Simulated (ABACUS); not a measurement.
Set-up for a self-consistent single point of SrTiO3 (P4mm, 5 atoms in the cell; from Materials Project mp-5229, changed as shown).

```
CELL_PARAMETERS angstrom
      3.91270     0.00000     0.00000
      0.00000     3.91270     0.00000
      0.00000     0.00000     3.91270
ATOMIC_POSITIONS crystal
  Sr 0.01022 0.00000 0.00000
  Ti 0.50000 0.50000 0.50000
  O  0.50000 0.00000 0.50000
  O  0.00000 0.50000 0.50000
  O  0.50000 0.50000 0.00000
```

All values come from this method and carry its errors: PBE, PseudoDojo 0.5 standard norm-conserving PBE (tails mended) pseudopotentials (plane waves; ABACUS).

ABACUS settings:

```
key                                                                   value
---------------  ----------------------------------------------------------
KPT                                                       Gamma 6 6 6 0 0 0
basis_type                                                               pw
dft_functional                                                          PBE
ecutwfc                                                               84 Ry
smearing_method                                                    gaussian
smearing_sigma                                                0.00367493 Ry
potentials       PseudoDojo 0.5 standard norm-conserving PBE (tails mended)
symmetry                                                                  1
symmetry_prec                                                         1e-05
ks_solver                                                      dav_subspace
scf_nmax                                                                100
scf_thr                                                          1.0e-09 Ry
mixing_type                                                           pulay
```

Task: Estimate, at this level of theory: gap on the k-point mesh, pressure and largest force (vector length).

Result: The run gave:

| Property | Value |
|---|---|
| Gap on the k-point mesh | 1.90 eV |
| Pressure | 2.80 GPa |
| Largest force (vector length) | 0.143 eV/Å |

The gap is read on the k-point mesh of the run and can differ from the gap over the whole zone at this level.

For comparison: a first run was changed to give this one (atom 1 moved by +0.04 angstrom along x), and from it to this one the free energy stays essentially unchanged (within 1 meV/atom), the pressure hardly changes (2.76 to 2.80 GPa), the largest force goes from 0.000 to 0.143 eV/Å and the gap on the mesh hardly changes (1.896 to 1.895 eV).

The structure comes from a collection of computed structures, made at another level of theory; the collection holds predicted forms beside known ones.

Cost on one core: roughly 80 core-seconds.

“Tails mended”: in these copies of the files the far tail of each local potential was reset to the Coulomb form.
